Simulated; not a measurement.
Input:

CeCu2SiGe:
```xyz
5
Lattice="-2.0520 2.0520 4.9462 2.0520 -2.0520 4.9462 2.0520 2.0520 -4.9462" Properties=species:S:1:pos:R:3 pbc="T T T"
Ce     0.0000     0.0000     0.0153
Si     0.0000     0.0000     6.1873
Cu     0.0000     2.0520     2.4316
Cu     2.0520     0.0000     2.4316
Ge     0.0000     0.0000     3.7730
```

This is the r²SCAN-relaxed structure.

Task: All from r²SCAN in a plane-wave PAW code, unless another level is named. Predict the electronic character.

Result: metallic (no gap).

Task: Next, the density of states at the Fermi level?

Result: 0.69 states/eV per atom (mean over ±0.08 eV).

Task: And the formation energy from the elements (no fitted shifts)?

Result: -0.56 eV/atom.

Space group I4mm. The first step of the workflow began from a Materials Project structure, measured or hypothetical; the Crystallography Open Database copy checked does not list it. Its standing as an ambient phase is unchecked. The r²SCAN relaxation kept the symmetry of its start; whether a distortion lowers the energy is not shown. The run is not spin-polarised. The 4f shell is in the valence. No Hubbard U is applied. The references are the lowest solids computed at this level, not always the standard phases. Scalar-relativistic: spin–orbit coupling is off unless named, which matters more the heavier the elements.

Potentials: the later of the program's two PAW sets.
